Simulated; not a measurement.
Relaxed-ion elastic tensor of MoIr (rock salt, space group No. 225) in GPa (Voigt order), DFT-PBEsol with PAW potentials; density 14.27 g/cm³, 16.76 Å³ per atom.

|  | 1 | 2 | 3 | 4 | 5 | 6 |
|---|---|---|---|---|---|---|
| 1 | 253 | 244 | 244 | 0.0 | 0.0 | 0.0 |
| 2 | 244 | 253 | 244 | 0.0 | 0.0 | 0.0 |
| 3 | 244 | 244 | 253 | 0.0 | 0.0 | 0.0 |
| 4 | 0.0 | 0.0 | 0.0 | -4.5 | 0.0 | 0.0 |
| 5 | 0.0 | 0.0 | 0.0 | 0.0 | -4.5 | 0.0 |
| 6 | 0.0 | 0.0 | 0.0 | 0.0 | 0.0 | -4.5 |

### Question
Is the crystal mechanically stable?

### Answer
No: the smallest eigenvalue of C is -4.5 GPa.

Space group Fm-3m (rock salt). The start of the workflow was typed in or built on a structure type; neither database checked (COD, Materials Project) lists it. COD files the formula under space group No. 51. Its standing as an ambient phase is unchecked. Symmetry was held in the PBEsol relaxation. At this level the phase is mechanically unstable. No spin polarisation was allowed. Its formation energy is positive at this level, so the cell may be metastable or incomplete. As this level gives no gap, shear constants depend on the k-mesh and smearing (Fermi–Dirac, 0.1 eV here). Spin–orbit coupling is left out wherever it is not named.

Potentials: the earlier of the program's two PAW sets. The files were generated under PBE; for other functionals the program regenerates the frozen cores, and for LDA and PBEsol the local potential too.
